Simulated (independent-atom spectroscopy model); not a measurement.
Simulated without chemical shifts from Dirac-Slater cross sections, dipole angular factors and TPP-2M paths; analyser transmission is flat. The TPP-2M gap parameter is set to 0, which shortens the paths if the solid is an insulator. Listed are full shells bound by more than 14 eV, with kinetic energy above 150 eV and area above 1 % of the strongest (a doublet is listed only if both partners pass the cuts on binding and kinetic energy, and then whole if its stronger partner passes 1 %); Auger lines and the 2s levels of N, O and F are left out, and shallow levels are bands in real solids. Conditions: photon energy 1486.7 eV, 60° between source and analyser; density 6.828 g/cm³.

Question: Which composition gives this spectrum?

```
binding energy (eV)  relative intensity
               14.8                 2.8
               17.0                 1.4
               30.3                 1.5
               50.9                 4.3
               55.7                 2.2
               87.1                 2.1
               89.9                22.9
               92.6                15.9
              178.6                17.6
              192.0                 8.5
              253.5                 7.1
              335.2                26.7
              340.5                18.4
              532.0                22.6
              532.3                19.6
              559.9                 9.6
              671.6                 6.7
              780.5               100.0
              795.7                68.0
             1063.0                33.5
             1137.0                13.5
             1293.0                 7.1
```

In this model the signal per atom, relative to the largest, is 1.00 for the peak at 780.5, 0.534 for the peak at 335.2, 0.151 for the peak at 532.0.

A. BaPd₂O₄
B. Ba₄PdO₆
C. Ba₂PdO₃
D. BaPdO₃

Answer: C. Assignments: 14.8 Ba 5p3/2, 17.0 Ba 5p1/2, 30.3 Ba 5s, 50.9 Pd 4p3/2, 55.7 Pd 4p1/2, 87.1 Pd 4s, 89.9 Ba 4d5/2, 92.6 Ba 4d3/2, 178.6 Ba 4p3/2, 192.0 Ba 4p1/2, 253.5 Ba 4s, 335.2 Pd 3d5/2, 340.5 Pd 3d3/2, 532.0 O 1s, 532.3 Pd 3p3/2, 559.9 Pd 3p1/2, 671.6 Pd 3s, 780.5 Ba 3d5/2, 795.7 Ba 3d3/2, 1063.0 Ba 3p3/2, 1137.0 Ba 3p1/2, 1293.0 Ba 3s. Intensity over signal per atom gives Ba 100.0/1.00 ≈ 100, Pd 26.7/0.534 ≈ 50, O 22.6/0.151 ≈ 150, in the ratio 2 : 1 : 3.
